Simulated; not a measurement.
NbAlB:
```cif
data_Al4B4Nb4
_chemical_formula_sum 'Al4 B4 Nb4'
_space_group_name_H-M_alt 'Cmcm'
_space_group_IT_number 63
_space_group_name_Hall '-C 2c 2'
_cell_length_a 3.30464
_cell_length_b 14.61211
_cell_length_c 3.10470
_cell_angle_alpha 90.000
_cell_angle_beta 90.000
_cell_angle_gamma 90.000
loop_
_atom_site_label
_atom_site_type_symbol
_atom_site_symmetry_multiplicity
_atom_site_Wyckoff_symbol
_atom_site_fract_x
_atom_site_fract_y
_atom_site_fract_z
_atom_site_occupancy
Al1 Al 4 c 0.00000 0.69992 0.25000 1
B1 B 4 c 0.00000 0.53074 0.25000 1
Nb1 Nb 4 c 0.00000 0.08801 0.75000 1
```
(The calculation used a cell of 6 atoms; values per cell refer to that cell.)

Relaxed at zero pressure with plane-wave PAW PBEsol.

**Question.** The volume is lowered by 9 % and shape and atoms relax at that volume. What pressure results, and how do the axes share the change?

**Answer.** 21.8 GPa; a -3.1 %, b -3.7 %, c -2.5 %; the energy rises by 70 meV/atom.

**Question.** Give the new structure.

**Answer.** 
Space group Cmcm (No. 63); a = 3.203 Å, b = 14.077 Å, c = 3.026 Å, α = β = γ = 90.00°

| atom | site | symmetry | x | y | z |
|---|---|---|---|---|---|
| Al | 4c | m2m | 0.0000 | 0.7016 | 0.2500 |
| B | 4c | m2m | 0.0000 | 0.5324 | 0.2500 |
| Nb | 4c | m2m | 0.0000 | 0.0898 | 0.7500 |

The phase is kept; no other phase was compared at this pressure.

The start of the workflow was typed in or built on a structure type; neither database checked (COD, Materials Project) lists it. Whether it is the stable phase at ambient conditions was not checked. Symmetry was held in the PBEsol relaxation; its stability against distortions is not shown here. No spin polarisation was allowed.

Potentials: the earlier of the program's two PAW sets. The files were generated under PBE; for other functionals the program regenerates the frozen cores, and for LDA and PBEsol the local potential too.
